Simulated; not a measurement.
An input:

Input:
```yaml
crystal:
  lattice:
    - [0.0, 2.4673819506, 2.4673819506]
    - [2.4673819506, 0.0, 2.4673819506]
    - [2.4673819506, 2.4673819506, 0.0]
  atoms:
    - { symbol: Pb, position: [0.0, 0.0, 0.0] }
kpoints:
  mp_grid: { grid: [14, 14, 14] }
  band_path:
    path:
      - [[0.0, 0.0, 0.0], [0.5, 0.0, 0.5], [0.625, 0.25, 0.625]]  # Γ-X-U
      - [[0.375, 0.375, 0.75], [0.0, 0.0, 0.0], [0.5, 0.5, 0.5], [0.5, 0.25, 0.75], [0.5, 0.0, 0.5]]  # K-Γ-L-W-X
    npoints: 18
basis: { xc_grid: 2 }
hamiltonian:
  xc: pbesol
  pseudopotentials: { kind: paw }
scf:
  n_extra_bands: 8
  convergence: { dr2_threshold: 0.0000000001 }
  occupations: { method: gaussian, width: 0.1 }
checkpoint: { write: metal.run }
output:
  forces: true
  stress: true
  eigenvalues: true
  cutoff_correction: 700 eV
  dos:
    e_range: [-15.0, 12.0]
    de: 0.05
    nscf_kmesh: { grid: [22, 22, 22] }
    projected: { site_lists: { cell: [Pb] } }
```

Question: How many symmetry operations and irreducible k-points will the run report?

Answer: 48 operations, 104 of 2744 k-points.

Question: With a cutoff of 420 eV, how many plane waves at Γ?

Answer: 561.

It took about 16 core-seconds (a rough figure) on shared server cores.

Space group Fm-3m (fcc (Cu type)). The cell was relaxed with PBEsol under the symmetry of its start. Scalar-relativistic: spin–orbit coupling is off unless named, which matters more the heavier the elements.

Potentials: the later of the program's two PAW sets.

The program is a plane-wave DFT code.
